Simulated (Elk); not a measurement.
An Elk run on DyZr with settings drawn from a wide range, so not all are converged; totals and levels move with the basis, and no second program has checked them. Method: DFT, AM05, all-electron APW+lo, Dirac cores, scalar-relativistic bands in Elk 11.2.3 with local patches. Elk's input is in atomic units.

Command: `OMP_NUM_THREADS=1 elk` The run took 0.03 s on 1 thread of Arm Neoverse N1, on a shared host, peak memory 0.04 GiB.

```
tasks
  0
  110
  115
  15
  21

xctype
  30

rgkmax
  8.5

gmaxvr
  14

lmaxapw
  7

lmaxo
  6

lmaxi
  4

nrmtscf
  2.5

nempty
  4

epspot
  1e-06

epsengy
  1e-05

maxscl
  100

swidth
  0.004

stype
  0

lradstp
  2

mixtype
  3

hmaxvr
  6

reducebf
  0.5

spinpol
  .true.

tforce
  .true.

sppath
  './'

avec
  6.37835648561 0.00000000000 0.00000000000
  -3.18917824280 5.52381875093 0.00000000000
  0.00000000000 0.00000000000 10.17111234771

atoms
  2
  'Dy.in'
  1
  0.000000000000 0.000000000000 0.500000000000   0.000 0.000 -0.500
  'Zr.in'
  1
  0.666666666667 0.333333333333 0.000000000000   0.000 0.000 0.000

ngridk
  8 8 4

plot1d
  9 30
  0.0000000000 0.0000000000 0.0000000000
  0.5000000000 -0.0000000000 0.0000000000
  0.3333333333 0.3333333333 0.0000000000
  0.0000000000 0.0000000000 0.0000000000
  0.0000000000 0.0000000000 0.5000000000
  0.5000000000 -0.0000000000 0.5000000000
  0.3333333333 0.3333333333 0.5000000000
  0.0000000000 0.0000000000 0.5000000000
  0.5000000000 -0.0000000000 0.5000000000
```

Muffin-tin radii in the species files: Dy 2.80, Zr 2.60 bohr.

The cell is the one relaxed in the Materials Project (mp-1184123), not relaxed further here; entries there can be hypothetical. The listed cell was then made from it by scaling, straining or moving an atom.

**Question.** What does the run give?

**Answer.** It refused before any iteration.
```
Error(init0): requested spin-polarised run with spin-unpolarised
 exchange-correlation functional
```
